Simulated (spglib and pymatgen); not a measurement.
An unreduced description of a crystal follows.

```
InPd
1.0
    0.00000     3.27188     0.00000
    3.27188     0.00000     3.27188
    3.27188    -3.27188     0.00000
In Pd
1 1
Direct
  0.06396   0.17442   0.43055
  0.56396   0.67442   0.43055
```

Task: What is the symmetry of this crystal? Give space group, standard cell and sites.

Result: Cubic, point group m-3m, Pearson symbol cP2, CsCl type structure; the primitive cell holds 2 atoms. Sites, in one of the equivalent choices of origin:

Space group Pm-3m (No. 221); a = 3.2719 Å, b = 3.2719 Å, c = 3.2719 Å, α = 90.00°, β = 90.00°, γ = 90.00°

```tsv
atom	site	symmetry	x	y	z
In	1a	m-3m	0.0000	0.0000	0.0000
Pd	1b	m-3m	0.5000	0.5000	0.5000
```

Coordinates from mp-21215 of the Materials Project (computed, not measured). (spglib and pymatgen; tolerance 0.01 Å.)
